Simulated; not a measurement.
A starting guess for C:

```xyz
2
Lattice="-1.6800 1.6800 0.9250 1.6800 -1.6800 0.9250 1.6800 1.6800 -0.9250" Properties=species:S:1:pos:R:3 pbc="T T T"
C      0.0000     0.0000     0.0000
C      0.0000     1.6800     0.4625
```

What pressure does plane-wave PAW PBE find here?

16.7 GPa.

Cell and atoms are relaxed under the start's symmetry. What changes?

The volume grows by 9.1 % and the energy changes by -2833 meV/atom; space group Fd-3m (from I4_1/amd). Structure at the end of this first relaxation, on a 14 × 14 × 14 k-mesh:
```xyz
2
Lattice="-1.2627 1.2627 1.7857 1.2627 -1.2627 1.7857 1.2627 1.2627 -1.7857" Properties=species:S:1:pos:R:3 pbc="T T T"
C      0.0000     0.0000     0.0000
C      0.0000     1.2627     0.8929
```

The PBE relaxation could not lower the symmetry of its start, but could raise it: the tetragonal cell became cubic diamond.

Potentials: the later of the program's two PAW sets.
